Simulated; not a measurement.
An input:

Input:
```yaml
crystal:
  lattice:
    - [3.4832920069, 2.010802653, 0.0]
    - [-3.4832920069, 2.010802653, 0.0]
    - [-2.3357198927, 0.0, 17.7477019991]
  atoms:
    - { symbol: Te, position: [0.2448811234, 0.7551188765, 0.7343553238] }
    - { symbol: Te, position: [0.7551188765, 0.2448811234, 0.2656446762] }
    - { symbol: Te, position: [0.963169429, 0.036830571, 0.890609439] }
    - { symbol: Te, position: [0.036830571, 0.963169429, 0.109390561] }
    - { symbol: Te, position: [0.8594114034, 0.1405885966, 0.5793440024] }
    - { symbol: Te, position: [0.1405885966, 0.8594114034, 0.4206559976] }
    - { symbol: Pt, position: [0.55186968, 0.44813032, 0.6560343814] }
    - { symbol: Pt, position: [0.44813032, 0.55186968, 0.3439656186] }
    - { symbol: Pt, position: [0.3473367293, 0.6526632707, 0.0414589546] }
    - { symbol: Pt, position: [0.6526632707, 0.3473367293, 0.9585410454] }
kpoints:
  mp_grid: { grid: [12, 12, 3] }
hamiltonian:
  xc: r2scan
  pseudopotentials: { paw: { folder: ./paw }, kind: paw }
scf:
  occupations: { method: gaussian, width: 0.05 }
relax:
  f_tol: 0.01
  max_steps: 60
  cell: { stress_tol: 0.008 }
output: { eigenvalues: true }
```

Question: How many symmetry operations and irreducible k-points will the run report?

Answer: 4 operations, 121 of 432 k-points.

Question: With a cutoff of 500 eV, how many plane waves at Γ?

Answer: 6359.

It took very roughly 24 core-minutes on shared server cores.

Space group of the cell as run: C2/m, a slight distortion of R-3m. The workflow started from a Materials Project entry (that database holds measured and hypothetical structures alike); the Crystallography Open Database files this formula in space group No. 166, but the cells were not matched. Whether it is the stable phase at ambient conditions was not checked. The cell was relaxed with r²SCAN under the symmetry of its start; its stability against distortions is not shown here. The run is not spin-polarised. A crystal of weakly bound layers computed without a dispersion correction: the cell and the soft elastic constants depend strongly on that. Point labels and valley counts follow the cell and symmetry of the run, lower than R-3m. Spin–orbit coupling is left out wherever it is not named.

Potentials: the earlier of the program's two PAW sets. The files were generated under PBE; for other functionals the program regenerates the frozen cores, and for LDA and PBEsol the local potential too.

The program is a plane-wave DFT code.
